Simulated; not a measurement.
# TiSi2: relaxation

input.yaml:

```yaml
crystal:
  lattice:
    - [1.78865736, 3.09804015, 0.0]
    - [-1.78865736, 3.09804015, 0.0]
    - [0.0, 0.0, 3.64688662]
  atoms:
    - { symbol: Ti, position: [0.0, 0.0, 0.0] }
    - { symbol: Si, position: [0.33333, 0.33333, 0.5] }
    - { symbol: Si, position: [0.66667, 0.66666, 0.5] }
  symmetry: { tolerance: 0.0003 }
kpoints:
  mp_grid: { grid: [8, 8, 7], shift: [0, 0, 0] }
magnetization:
  spin_polarized: false
scf:
  occupations: { method: gaussian, width: 0.0253 }
  lower_state_search: "off"
hamiltonian:
  pseudopotentials: { kind: paw }
  xc: lda
basis:
  ecutwfc: 420
  fft_grid_basis: typed
relax:
  max_steps: 60
  cell: { p_target: 0.0 }
  f_tol: 0.03
output:
  forces: true
  stress: true
  eigenvalues: true
  bader: true
  populations: true
  elf: true
  write_potential: true
  volumetric_format: npy
  dos:
    e_range: [-12, 8]
    de: 0.05
    projected: { site_lists: { Si: [Si], Ti: [Ti] } }
  write_density: true
checkpoint:
  read: saved_state
```

Run with:

```bash
dft run input.yaml --threads 2 --pin off --max-ram 3584MiB --backend cpu --events-out ev --progress --plain --runs-dir out
```

Origin of the cell: a known structure type with other elements, at an estimated volume, so it need not be a known compound.

The saved state is a converged single point of the same cell.

Steps («new basis» is an SCF on plane waves selected anew at the same cell):

| step | ΔF (meV/atom) | max force component (eV/Å) | P (GPa) | volume (Å³) | SCF iterations | step was |
| --- | --- | --- | --- | --- | --- | --- |
| 1 | 0.0 | 0.000 | 23.19 | 40.42 | 6 | accepted |
| 2 | -248.1 | 0.000 | 6.27 | 42.61 | 6 | accepted |
| 3 | -316.9 | 0.000 | 3.72 | 42.26 | 6 | accepted |
| 4 | -338.7 | 0.000 | 1.39 | 42.17 | 6 | accepted |
| 5 | -340.3 | 0.000 | 0.57 | 42.48 | 6 | accepted |
| 6 | -325.6 | 0.000 | -7.85 | 44.47 | 6 | rejected |
| 7 | -340.7 | 0.000 | -3.53 | 43.19 | 7 | accepted |
| 8 | -349.0 | 0.000 | -1.22 | 41.93 | 6 | accepted |
| 9 | -403.7 | 0.000 | -1.42 | 41.33 | 6 | accepted |
| 10 | -491.0 | 0.000 | -4.91 | 41.36 | 6 | accepted |
| 11 | -540.8 | 0.000 | -3.87 | 40.80 | 6 | accepted |
| 12 | -498.2 | 0.000 | 15.86 | 36.72 | 6 | rejected |
| 13 | -545.9 | 0.000 | -0.12 | 39.85 | 8 | accepted |
| 14 | -545.9 | 0.000 | 0.04 | 39.81 | 6 | accepted |
| 15 | -546.0 | 0.000 | -0.03 | 39.82 | 6 | accepted |
| 16 | -546.0 | 0.000 | 0.00 | 39.82 | 6 | accepted |
| 17 | -570.1 | 0.000 | 2.12 | 39.82 | 6 | new basis |
| 18 | -572.4 | 0.000 | 0.47 | 40.30 | 6 | accepted |
| 19 | -572.8 | 0.000 | -0.08 | 40.50 | 6 | accepted |
| 20 | -572.8 | 0.000 | 0.00 | 40.47 | 6 | accepted |
| 21 | -572.9 | 0.000 | 0.01 | 40.47 | 8 | new basis |

The starting structure.

Space group P6/mmm (No. 191); the run's cell has a = 3.577 Å, b = 3.577 Å, c = 3.647 Å, α = 90.00°, β = 90.00°, γ = 60.00°. Shortest distances: Si–Si 2.07 Å, Si–Ti 2.76 Å, Ti–Ti 3.58 Å.

The relaxed structure.

Space group P6/mmm (No. 191); the run's cell has a = 4.321 Å, b = 4.321 Å, c = 2.503 Å, α = 90.00°, β = 90.00°, γ = 60.00°. Shortest distances: Si–Si 2.49 Å, Ti–Ti 2.50 Å, Si–Ti 2.79 Å.

```
CELL_PARAMETERS angstrom
2.16027 3.74170 0.00000
-2.16027 3.74170 0.00000
0.00000 0.00000 2.50348
ATOMIC_POSITIONS crystal
Ti 0.00000 0.00000 0.00000
Si 0.33333 0.33333 0.50000
Si 0.66667 0.66667 0.50000
```

| Property | Result |
| --- | --- |
| Free energy lowered by | 572.9 meV/atom |
| Volume change | 0.13 % |
| Final pressure | 0.01 GPa |
| Relaxation steps listed | 21 |
| Formation energy (elements under the same functional, gases as molecules, uncorrected) | -0.365 eV/atom |
| Gap on the mesh | none (metal) |

Caveats: no moments, though an odd count or open d shells may carry them; the k mesh is coarse if the cell is a metal; the relaxation held the start's symmetry, so the end may be a saddle point.

It ran for 48 s on 2 threads of Arm Neoverse N1, with other jobs on the host, peak memory 0.39 GiB, from a saved density.
